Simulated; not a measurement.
BeS (zinc blende, space group No. 216) at seven volumes, PBEsol in a plane-wave PAW code, scaled uniformly. One row is withheld.

```
V (Å³/atom)  P (GPa)  gap on the k-mesh (eV)
-----------  -------  ----------------------
12.877         10.95                    2.67
13.302          6.77                    2.76
13.726          3.14                    2.84
14.151          0.01                    2.91
14.575         -2.71                    2.97
15.000         -5.07                    3.03
15.424             ?                       ?
```

Task: Fit the shown pressures and predict the withheld one.

Result: P = (3/2)B₀(x^(7/2) − x^(5/2))[1 + (3/4)(B′ − 4)(x − 1)] with x = (V₀/V)^(2/3). Least squares on the six rows gives V₀ = 14.152 Å³/atom, B₀ = 97.2 GPa, B′ = 3.75. At V = 15.424, x = 0.9442 and P = -7.12 GPa. The run itself gave -7.11 GPa.

Task: Do the same for the gap.

Result: A parabola in y = ln(V/V₀) gives E_g = 2.91 + (2.2)y + (-3)y² eV; at y = 0.0861 that is 3.08 eV. The run gave 3.09 eV.

Space group F-43m (zinc blende). The PBEsol relaxation kept the symmetry of its start.

Potentials: the earlier of the program's two PAW sets. The files were generated under PBE; for other functionals the program regenerates the frozen cores, and for LDA and PBEsol the local potential too.
